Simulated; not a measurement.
Given:

SiC (CsCl type, Pm-3m), a = b = c = 2.619 Å, α = β = γ = 90.00°.

This is the PBEsol-relaxed structure.

Q: All from DFT-PBEsol with PAW potentials, unless another level is named. Predict the electronic character.

A: metallic (no gap).

Q: And the formation energy from the elements (no fitted shifts)?

A: 1.74 eV/atom.

Q: Predict the density of states at the Fermi level.

A: 0.41 states/eV per atom (mean over ±0.08 eV).

A made-up cell: these elements were put on the sites of a structure type; neither database checked (COD, Materials Project) lists it. It is not the phase usual at ambient conditions (space group No. 186, 216). The cell was relaxed with PBEsol under the symmetry of its start. At this level the phase is dynamically unstable (imaginary phonons). The references are the lowest solids computed at this level, not always the standard phases.

Potentials: the earlier of the program's two PAW sets. The files were generated under PBE; for other functionals the program regenerates the frozen cores, and for LDA and PBEsol the local potential too.
